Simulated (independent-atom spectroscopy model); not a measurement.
**CeH₂: photoelectron survey**

Material: CeH₂, density 5.405 g/cm³ (from a cell in the Crystallography Open Database). Peak areas are calculated for a homogeneous solid (computed cross sections, dipole angular factors, TPP-2M paths, tabulated binding energies of the elements, no chemical shifts). The TPP-2M gap parameter is set to 0, which shortens the paths if the solid is an insulator. Listed are full shells bound by more than 14 eV, with kinetic energy above 150 eV and area above 1 % of the strongest (a doublet is listed only if both partners pass the cuts on binding and kinetic energy, and then whole if its stronger partner passes 1 %); Auger lines and the 2s levels of N, O and F are left out, and shallow levels are bands in real solids.

Input settings:

```yaml
task: "xps"
elements: ["Ce", "H"]
counts: [1, 2]
density: 5.405   # g/cm^3
photon_energy: 1253.6   # eV
source_analyser_angle: 54.7   # deg
valence_electrons: 11
tpp_gap_parameter: 0.0   # eV
```

Conditions: photon energy 1253.6 eV, 54.7° between source and analyser.

| binding energy (eV) | assignment | relative intensity |
| --- | --- | --- |
| 17.0 | Ce 5p3/2 | 3.4 |
| 19.8 | Ce 5p1/2 | 1.7 |
| 37.8 | Ce 5s | 1.7 |
| 109.0 | Ce 4d | 51.3 |
| 206.5 | Ce 4p3/2 | 18.6 |
| 223.2 | Ce 4p1/2 | 8.7 |
| 291.0 | Ce 4s | 7.1 |
| 883.8 | Ce 3d5/2 | 100.0 |
| 902.4 | Ce 3d3/2 | 66.4 |

No peak is listed for H: its lines are not excited, lie outside the range or fall under the cut.
